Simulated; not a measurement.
Ag:
```xyz
8
Lattice="5.1625 0.0000 0.0000 0.0000 5.1625 0.0000 0.0000 0.0000 5.1625" Properties=species:S:1:pos:R:3 pbc="T T T"
Ag     0.0000     0.0000     0.0000
Ag     2.5812     2.5812     2.5812
Ag     1.2906     0.0000     2.5812
Ag     3.8718     0.0000     2.5812
Ag     2.5812     1.2906     0.0000
Ag     2.5812     3.8718     0.0000
Ag     0.0000     2.5812     1.2906
Ag     0.0000     2.5812     3.8718
```

Relaxed with PBEsol. Special points in fractions of this cell's reciprocal vectors: Γ (0.000, 0.000, 0.000); X (0.000, 0.500, 0.000); M (0.500, 0.500, 0.000); R (0.500, 0.500, 0.500).

### Question
List the band energies nearest the Fermi level at these points for DFT-PBEsol with spin–orbit coupling with PAW potentials.

### Answer
In eV from the Fermi level; about four levels below and three above (degenerate sets whole), none deeper than 8.9 eV; points with the same levels are listed once.

```json
[
 {"k": "Γ", "below": "-0.07 -0.07 -0.07 -0.07", "above": "1.07 1.07 1.07 1.07"},
 {"k": "X", "below": "-2.51 -2.51 -2.51 -2.51", "above": "0.93 0.93 0.93 0.93"},
 {"k": "M", "below": "-2.40 -2.40 -2.39 -2.39", "above": "1.30 1.30 2.72 2.72"},
 {"k": "R", "below": "-1.07 -1.07 -1.07 -1.07", "above": "10.34 10.34 10.34 10.34"}
]
```

Space group Pm-3n (A15 (β-W type)). The start of the workflow was typed in or built on a structure type; neither database checked (COD, Materials Project) lists it. It is not the phase usual at ambient conditions (space group No. 225). Symmetry was held in the PBEsol relaxation. At this level the phase is mechanically unstable. The run is not spin-polarised.

Potentials: the earlier of the program's two PAW sets. The files were generated under PBE; for other functionals the program regenerates the frozen cores, and for LDA and PBEsol the local potential too.
